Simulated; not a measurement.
Hf2C:
```
CELL_PARAMETERS angstrom
      3.58416     0.00000     0.00000
      0.00000     3.58416     0.00000
      0.00000     0.00000     6.79472
ATOMIC_POSITIONS crystal
  Hf 0.00000 0.00000 0.00000
  Hf 0.50000 0.50000 0.00000
  Hf 0.50000 0.00000 0.36920
  Hf 0.00000 0.50000 0.63080
  C  0.50000 0.00000 0.72918
  C  0.00000 0.50000 0.27082
```

Relaxed with PBEsol. Special points in fractions of this cell's reciprocal vectors: Γ (0.000, 0.000, 0.000); X (0.000, 0.500, 0.000); M (0.500, 0.500, 0.000); Z (0.000, 0.000, 0.500); R (0.000, 0.500, 0.500); A (0.500, 0.500, 0.500).

List the band energies nearest the Fermi level at these points for PBEsol in a plane-wave PAW code.

In eV from the Fermi level; about four levels below and three above (degenerate sets whole), none deeper than 8.9 eV; points with the same levels are listed once.

```tsv
k	below	above
Γ	-2.24 -1.71 -0.95 -0.95	1.08 1.09 1.15 1.15
X	-1.41 -1.41 -0.12 -0.12	1.48 1.48 2.87 2.87
M	-0.53 -0.53 0.00 0.00	3.75 3.75 3.83 3.83
Z	-1.46 -1.46 -1.16 -0.04	0.86 0.86 1.92
R	-2.81 -2.81 -1.25 -1.25	0.67 0.67 1.28 1.28
A	-0.92 -0.92 -0.79 -0.79	3.66 3.66 4.16 4.16
```

Space group P4/nmm. A made-up cell: these elements were put on the sites of a structure type; neither database checked (COD, Materials Project) lists it. Its standing as an ambient phase is unchecked. The PBEsol relaxation kept the symmetry of its start; of distortions, only those at the zone centre were tested. No spin polarisation was allowed. Scalar-relativistic: spin–orbit coupling is off unless named, which matters more the heavier the elements.

Potentials: the earlier of the program's two PAW sets. The files were generated under PBE; for other functionals the program regenerates the frozen cores, and for LDA and PBEsol the local potential too.
